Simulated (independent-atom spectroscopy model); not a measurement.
# Photoelectron survey of EuAgBi

Material: EuAgBi, density 9.288 g/cm³ (from a cell in the Crystallography Open Database). Peak areas are calculated for a homogeneous solid (computed cross sections, dipole angular factors, TPP-2M paths, tabulated binding energies of the elements, no chemical shifts). The TPP-2M gap parameter is set to 0, which shortens the paths if the solid is an insulator. Listed are full shells bound by more than 14 eV, with kinetic energy above 150 eV and area above 1 % of the strongest (a doublet is listed only if both partners pass the cuts on binding and kinetic energy, and then whole if its stronger partner passes 1 %); Auger lines and the 2s levels of N, O and F are left out, and shallow levels are bands in real solids.

Input settings:

```yaml
task: "xps"
elements: ["Eu", "Ag", "Bi"]
counts: [1, 1, 1]
density: 9.288   # g/cm^3
photon_energy: 1486.7   # eV
source_analyser_angle: 90   # deg
valence_electrons: 24
tpp_gap_parameter: 0.0   # eV
```

Conditions: photon energy 1486.7 eV, 90° between source and analyser.

```csv
binding energy (eV),assignment,relative intensity
22.0,Eu 5p,5.8
23.8,Bi 5d5/2,12.4
26.9,Bi 5d3/2,8.5
32.0,Eu 5s,2.1
58.3,Ag 4p3/2,10.1
63.7,Ag 4p1/2,5.2
92.6,Bi 5p3/2,9.9
97.0,Ag 4s,4.9
119.0,Bi 5p1/2,3.8
127.7,Eu 4d5/2,38.0
133.0,Eu 4d3/2,26.4
157.0,Bi 4f7/2,84.9
159.3,Bi 5s,4.0
162.3,Bi 4f5/2,66.5
257.0,Eu 4p3/2,24.5
284.0,Eu 4p1/2,11.2
360.0,Eu 4s,9.6
368.3,Ag 3d5/2,59.2
374.0,Ag 3d3/2,40.8
440.1,Bi 4d5/2,71.3
464.0,Bi 4d3/2,46.2
573.0,Ag 3p3/2,42.5
603.8,Ag 3p1/2,20.6
678.8,Bi 4p3/2,29.4
719.0,Ag 3s,14.8
805.2,Bi 4p1/2,8.3
939.0,Bi 4s,7.5
1127.5,Eu 3d5/2,100.0
1158.6,Eu 3d3/2,64.3
```

Task: How do the shares of the listed intensity compare with the atomic fractions?

Result: Bi: 42.4 % of the intensity, 33.3 % of the atoms; Eu: 33.8 % of the intensity, 33.3 % of the atoms; Ag: 23.8 % of the intensity, 33.3 % of the atoms. Subshell cross sections and mean free paths differ from peak to peak.
